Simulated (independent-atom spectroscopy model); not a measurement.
X-ray reflectivity of Cr / Fe / TiN / Si

Model calculation of the specular X-ray reflectivity by Parratt recursion with Névot-Croce roughness and Henke factors; no beam divergence or background; θ is the grazing angle of incidence, not 2θ. Photon energy 8047.8 eV; layers from the top.

```tsv
layer	density (g/cm³)	thickness (nm)	roughness of its top (nm)
Cr	6.71	34.1	0.33
Fe	7.42	55.9	0.52
TiN	4.74	49.7	0.71
Si	2.33	substrate	0.67
```

(θ (°), log₁₀ R): (0.060, -0.01), (0.070, -0.02), (0.080, -0.02), (0.090, -0.02), (0.100, -0.03), (0.110, -0.03), (0.120, -0.03), (0.130, -0.03), (0.140, -0.04), (0.150, -0.04), (0.160, -0.04), (0.170, -0.05), (0.180, -0.05), (0.190, -0.05), (0.200, -0.06), (0.210, -0.06), (0.220, -0.07), (0.230, -0.07), (0.240, -0.08), (0.250, -0.09), (0.260, -0.09), (0.270, -0.10), (0.280, -0.11), (0.290, -0.12), (0.300, -0.13), (0.310, -0.15), (0.320, -0.17), (0.330, -0.19), (0.340, -0.23), (0.350, -0.29), (0.360, -0.39), (0.370, -0.51), (0.380, -0.61), (0.390, -0.71), (0.400, -0.83), (0.410, -0.95), (0.420, -1.03), (0.430, -1.08), (0.440, -1.13), (0.450, -1.18), (0.460, -1.24), (0.470, -1.36), (0.480, -1.42), (0.490, -1.48), (0.500, -1.54), (0.510, -1.57), (0.520, -1.56), (0.530, -1.60), (0.540, -1.69), (0.550, -1.68), (0.560, -1.76), (0.570, -1.86), (0.580, -1.92), (0.590, -1.93), (0.600, -1.92), (0.610, -2.02), (0.620, -2.00), (0.630, -1.95), (0.640, -2.03), (0.650, -2.09)

The reflectivity stays below one half from 0.36° on. Away from its ends the grid shows 1 minimum deeper than 0.02 in log₁₀ R, and log₁₀ R is -2.1 at 0.65°. Above the critical angle this step would barely resolve the fastest fringes.
